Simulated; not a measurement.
Nb:
```yaml
crystal:
  lattice:
    - [2.34688, 1.35497, 0.91814]
    - [-2.34688, 1.35497, 0.91814]
    - [0.00000, -2.70994, 0.91814]
  atoms:
    - { symbol: Nb, position: [0.00000, 0.00000, 0.00000] }
```

Relaxed with PBEsol. Special points in fractions of this cell's reciprocal vectors: Γ (0.000, 0.000, 0.000); L (0.500, 0.000, 0.000); T (0.500, -0.500, 0.500); P0 (0.243, -0.757, 0.243); P2 (0.243, 0.243, 0.243); F (0.500, -0.500, 0.000).

Question: List the band energies nearest the Fermi level at these points for plane-wave PAW PBEsol.

Answer: In eV from the Fermi level; about four levels below and three above (degenerate sets whole), none deeper than 8.9 eV; … stands for higher levels left out; points with the same levels are listed once.

```json
[
 {"k": "Γ", "below": "-5.98 -0.07", "above": "0.53 0.53 …"},
 {"k": "L", "below": "-3.87 -1.69", "above": "2.66 3.27 …"},
 {"k": "T", "below": "-3.91 -3.91", "above": "5.56 5.56 …"},
 {"k": "P0", "below": "-1.28 -1.28 -0.73", "above": "…"},
 {"k": "F", "below": "-3.84 -1.83", "above": "2.21 3.60 …"}
]
```

Space group R-3m (nearly bcc (W type)). The cell lies within 0.15 Å of space group Im-3m (bcc (W type)), so the lower symmetry may be a remainder of the relaxation. Real niobium is bcc; this cell is a hypothetical, trigonally distorted one. In bcc the levels at -0.07 and 0.53 eV at Γ would be one threefold level, as would those at -1.28 and -0.73 eV at P0. The cell was relaxed with PBEsol under the symmetry of its start. No spin polarisation was allowed. Scalar-relativistic: spin–orbit coupling is off unless named, which matters more the heavier the elements.

Potentials: the earlier of the program's two PAW sets. The files were generated under PBE; for other functionals the program regenerates the frozen cores, and for LDA and PBEsol the local potential too.
